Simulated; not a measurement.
Input file for the program:

Input:
```yaml
crystal:
  lattice:
    - [5.0982725659, 0.0, 0.0]
    - [0.0, 5.0982725659, 0.0]
    - [0.0, 0.0, 5.0982725659]
  atoms:
    - { symbol: La, position: [0.5, 0.5, 0.0] }
    - { symbol: La, position: [0.0, 0.5, 0.5] }
    - { symbol: La, position: [0.5, 0.0, 0.5] }
    - { symbol: Al, position: [0.0, 0.0, 0.0] }
    - { symbol: N, position: [0.5, 0.5, 0.5] }
kpoints:
  mp_grid: { grid: [8, 8, 8] }
  band_path:
    path:
      - [[0.0, 0.0, 0.0], [0.0, 0.5, 0.0], [0.5, 0.5, 0.0], [0.0, 0.0, 0.0], [0.5, 0.5, 0.5], [0.0, 0.5, 0.0]]  # Γ-X-M-Γ-R-X
      - [[0.5, 0.5, 0.5], [0.5, 0.5, 0.0]]  # R-M
    npoints: 18
hamiltonian:
  xc: r2scan
  pseudopotentials: { kind: paw }
scf:
  n_extra_bands: 10
  convergence: { dr2_threshold: 0.0000000001 }
  occupations: { method: gaussian, width: 0.05 }
checkpoint: { write: metal.run }
output:
  forces: true
  stress: true
  eigenvalues: true
  cutoff_correction: 700 eV
  dos:
    e_range: [-15.0, 12.0]
    de: 0.05
    nscf_kmesh: { grid: [12, 12, 12] }
    projected: { site_lists: { cell: [Al, La, N] } }
```

Output (shortened):

```
La: projections on atomic orbitals take those of the free atom [Kr 4d10] 4f0 5s2 5p6 5d1 6s2, of charge +0.00 (hamiltonian.pseudopotentials.projection_atoms) …
Pseudopotential: La, paw, valence charge 11
Pseudopotential: Al, paw, valence charge 3
Pseudopotential: N, paw, valence charge 5
Functional definition: r2SCAN
Crystal: 5 atoms, lattice volume = 132.516 Å³
Basis set: ecut = 500 eV, 3407 PW (Γ), exchange–correlation on 160×160×160 points (64 copies of the dense FFT grid, shifted against one another)
Bands: 31, of which v1, the nominal top of the filled ones, is band 21 counted from 1 (20 counted from 0)
Symmetry: 48 space group operations
Space group: Pm-3m (ITA 221), of the structure as read, at distance tolerance 5.1e-5 Å
k-points: 35 of 512
SCF iter   1: F=—  HF=-19723.515544 eV  |F-HF|=—  |Δ(HF+E_count)|=         —  Δρ=1.05e-2  dr2=2.79e-1  dr2_τ=9.20e-2  ethr=1.77e-3  ⟨swp⟩=7.0  Hψ=5744  notcnv=0  defer=8
preconditioner: auto → Resta (q_TF=auto, 2.244 Å⁻¹)
SCF iter   2: F=—  HF=-19723.684854 eV  |F-HF|=—  |Δ(HF+E_count)|=   1.69e-1  Δρ=4.50e-3  dr2=3.77e-2  dr2_τ=3.94e-3  ethr=6.82e-4  ⟨swp⟩=3.7  Hψ=2361  notcnv=0  defer=189
SCF iter   3: F=—  HF=-19723.682650 eV  |F-HF|=—  |Δ(HF+E_count)|=   2.20e-3  Δρ=1.86e-3  dr2=5.58e-3  dr2_τ=1.08e-3  ethr=9.19e-5  ⟨swp⟩=3.1  Hψ=1944  notcnv=0  defer=189
SCF iter   4: F=—  HF=-19723.683167 eV  |F-HF|=—  |Δ(HF+E_count)|=   5.18e-4  Δρ=9.20e-4  dr2=9.77e-4  dr2_τ=7.69e-5  ethr=1.36e-5  ⟨swp⟩=2.0  Hψ=1177  notcnv=0  defer=189
SCF iter   5: F=—  HF=-19723.683540 eV  |F-HF|=—  |Δ(HF+E_count)|=   3.72e-4  Δρ=3.23e-4  dr2=1.75e-4  dr2_τ=6.34e-6  ethr=2.38e-6  ⟨swp⟩=2.3  Hψ=1321  notcnv=0  defer=186
SCF iter   6: F=—  HF=-19723.683576 eV  |F-HF|=—  |Δ(HF+E_count)|=   3.69e-5  Δρ=6.47e-5  dr2=7.30e-6  dr2_τ=8.90e-8  ethr=4.27e-7  ⟨swp⟩=2.1  Hψ=1161  notcnv=0  defer=186
SCF iter   7: F=—  HF=-19723.683579 eV  |F-HF|=—  |Δ(HF+E_count)|=   2.73e-6  Δρ=6.24e-6  dr2=4.16e-8  dr2_τ=2.33e-9  ethr=1.78e-8  ⟨swp⟩=2.0  Hψ=1537  notcnv=0  defer=186
SCF iter   8: F=—  HF=-19723.683580 eV  |F-HF|=—  |Δ(HF+E_count)|=   7.10e-7  Δρ=2.00e-6  dr2=6.11e-9  dr2_τ=2.75e-10  ethr=1.01e-10  ⟨swp⟩=2.0  Hψ=1774  notcnv=0  defer=186
SCF iter  10: F=-19723.683580 eV  HF=-19723.683580 eV  |F-HF|=7.28e-12  |Δ(HF+E_count)|=  9.82e-11  Δρ=7.37e-8  dr2=8.61e-12  dr2_τ=2.30e-13  ethr=1.00e-12  ⟨swp⟩=15.9  Hψ=6773  notcnv=0
SCF 1 converged in 10 iterations: F = -19723.683580 eV  dr2 = 8.61e-12
NSCF: frozen V_eff on 110 k-points
NSCF: frozen V_eff on 84 k-points
SCF converged after 10 iterations
Free energy (F): -19723.683580 eV
Harris-Foulkes:  -19723.683580 eV  (|F-HF|=7.28e-12)
Internal energy: -19723.681845 eV  (E = F + TS)
E sigma→0 (E₀):  -19723.682712 eV
Entropy (-TS):   -0.001735 eV (-0.347 meV/atom)
Estimated correction to a cutoff of 700 eV: -0.007638 eV
Fermi energy:    10.613751 eV
--- Per-component energies (eV) ---
  E_band       = -136.794527
  E_kinetic    = 728.673849
  E_local      = -1479.680237  (includes V_loc(G=0)·N_el)
  E_nonlocal   = 336.624625
  E_hartree    = 526.853877
  E_xc         = -492.425418
  E_vxc        = -595.820494  (∫ρ·V_xc dr)
  E_paw        = -16914.319795  (= ΣΔE_a)
  E_vpaw       = -210.612324  (= ΣTr[D̂ρ^β])
  E_aug_tail   = 0.000013  (compensation charges beyond the density's cutoff)
  E_vtau       = 30.312272  (kinetic-family band-sum trace: ∫τ·v_τ [+ j·A + Jᵃ·Aᵃ] dr)
  E_ewald      = -2429.524623
  E_core_change = 0.115865  (= ΣΔE_core)
  E_smearing   = -0.001735  (= −TS)
  E_closure    = 0.000000  (closes the sum)
  Σ components = -19723.683580   (vs F -19723.683580, Δ=0.00e0)
  [band-id]    e_kinetic+e_local+e_nonlocal+2·e_hartree+e_vxc+e_vpaw+e_augmentation_tail+e_vtau = -136.794543   (vs E_band -136.794527, Δ=-1.58e-5)
--- Forces (eV/Å), atoms counted from 1 ---
  atom   1  La     0.00000000     0.00000000     0.00000000
  atom   2  La     0.00000000     0.00000000     0.00000000
  atom   3  La     0.00000000     0.00000000     0.00000000
  atom   4  Al     0.00000000     0.00000000     0.00000000
  atom   5  N      0.00000000     0.00000000     0.00000000
  max |Σ_I F_I| component: 0.0 eV/Å
--- Stress (GPa, compression-positive) ---
       -0.000193       0.000000       0.000000
        0.000000      -0.000193       0.000000
        0.000000       0.000000      -0.000193
  P = ⅓ Tr σ = -0.0002 GPa (-0.002 kbar)
--- Band table (eV; the first three rows and the last of 35) ---
  k-point 0: bands = ["-23.2958", "-22.9532", "-22.9532", "-7.2144", "-7.2144", "-7.2144", "-6.3043", "-6.3043", "-6.3043", "-5.8981", "-5.8981", "-5.8981", "-4.0650", "5.0658", "8.9530", "8.9530", "8.9530", "9.6470", "9.6470", "9.8204", "9.8204", "9.8204", …
  k-point 1: bands = ["-23.2845", "-22.9647", "-22.9530", "-7.2221", "-7.1881", "-7.1881", "-6.3160", "-6.3160", "-6.3113", "-6.0513", "-5.9197", "-5.9197", "-3.8285", "5.1845", "8.6035", "8.8848", "8.8848", "9.5143", "9.8045", "9.8709", "9.9181", "9.9181", …
  k-point 2: bands = ["-23.2528", "-22.9966", "-22.9525", "-7.2384", "-7.1172", "-7.1172", "-6.3548", "-6.3548", "-6.3352", "-6.3282", "-5.9689", "-5.9689", "-3.3327", "5.5114", "7.8327", "8.7805", "8.7805", "9.0618", "9.9941", "9.9941", "10.0094", "10.2440", …
  k-point 34: bands = ["-23.0621", "-23.0621", "-23.0621", "-8.7743", "-7.0296", "-7.0296", "-7.0296", "-5.8829", "-5.8829", "-5.8829", "-5.8381", "-5.8381", "-1.2606", "5.6092", "6.2040", "6.2040", "6.2040", "10.7801", "10.7801", "10.7801", "11.4214", …
```

Cost: roughly 90 core-seconds on shared cores.

The first step of the workflow began from a Materials Project structure, measured or hypothetical; the Crystallography Open Database copy checked does not list it. Its standing as an ambient phase is unchecked. The r²SCAN relaxation kept the symmetry of its start; whether a distortion lowers the energy is not shown. With an odd number of electrons in the cell and no spin polarisation, the count alone makes it a metal. Scalar-relativistic: spin–orbit coupling is off unless named, which matters more the heavier the elements.

Potentials: the later of the program's two PAW sets.

The program is a plane-wave DFT code.
